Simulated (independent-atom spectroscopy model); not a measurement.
X-ray reflectivity of CaF₂ / Si

Simulated: specular X-ray reflectivity by Parratt recursion with Névot-Croce roughness and Henke factors; no beam divergence or background; θ is the grazing angle of incidence, not 2θ. Photon energy 8047.8 eV; layers from the top.

```csv
layer,density (g/cm³),thickness (nm),roughness of its top (nm)
CaF₂,2.94,5.84,0.66
Si,2.33,substrate,0.51
```

```
θ (°)  log₁₀ R
  0.1    -0.01
 0.15    -0.02
  0.2    -0.05
 0.25    -0.71
  0.3    -1.15
 0.35    -1.47
  0.4    -1.74
 0.45    -1.99
  0.5    -2.24
 0.55    -2.48
  0.6    -2.73
 0.65    -2.99
  0.7    -3.24
 0.75    -3.46
  0.8    -3.64
 0.85    -3.76
  0.9    -3.83
 0.95    -3.88
    1    -3.93
 1.05    -3.99
  1.1    -4.07
 1.15    -4.17
  1.2    -4.29
 1.25    -4.43
  1.3    -4.60
 1.35    -4.79
  1.4    -5.01
 1.45    -5.23
  1.5    -5.43
 1.55    -5.58
  1.6    -5.65
 1.65    -5.66
  1.7    -5.66
 1.75    -5.67
  1.8    -5.70
 1.85    -5.76
  1.9    -5.85
 1.95    -5.97
    2    -6.12
 2.05    -6.30
  2.1    -6.52
 2.15    -6.79
  2.2    -7.10
 2.25    -7.43
  2.3    -7.64
 2.35    -7.63
  2.4    -7.53
 2.45    -7.45
  2.5    -7.42
 2.55    -7.43
```

The reflectivity stays below one half from 0.25° on. Away from its ends the grid shows 1 minimum deeper than 0.02 in log₁₀ R, and log₁₀ R is -7.4 at 2.55°.
